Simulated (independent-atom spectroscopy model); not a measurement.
Electron backscattering and penetration of K₂TiF₆

Material: K₂TiF₆, density 3.001 g/cm³ (from a cell in the Crystallography Open Database). Simulated by single-scattering Monte Carlo in a thick homogeneous target (6000 tracks per energy, so values carry statistical noise): Dirac partial-wave elastic cross sections of free atoms and continuous slowing down by the Joy-Luo formula, without straggling or secondary electrons. Tracks are followed down to 3 % of the beam energy or 100 eV, whichever is larger.

Input settings:

```yaml
task: "sem"
elements: ["K", "Ti", "F"]
counts: [2, 1, 6]
density: 3.001   # g/cm^3
beam_energy: [10, 25, 30]   # keV
tilt: 30   # deg
```

Beam tilt 30° from the normal.

| beam (keV) | backscatter coefficient | mean exit energy / beam energy | depth holding 99 % of tracks (nm) | median deposition depth (nm) | radius holding 90 % of exits (nm) |
| --- | --- | --- | --- | --- | --- |
| 10 | 0.21 | 0.63 | 880 | 300 | 570 |
| 25 | 0.21 | 0.63 | 4200 | 1400 | 2800 |
| 30 | 0.21 | 0.64 | 5800 | 2000 | 3800 |

Run: 1.9 s of CPU time on 1 thread of Intel(R) Xeon(R) Processor @ 2.60GHz (shared host), peak memory 0.87 GiB.
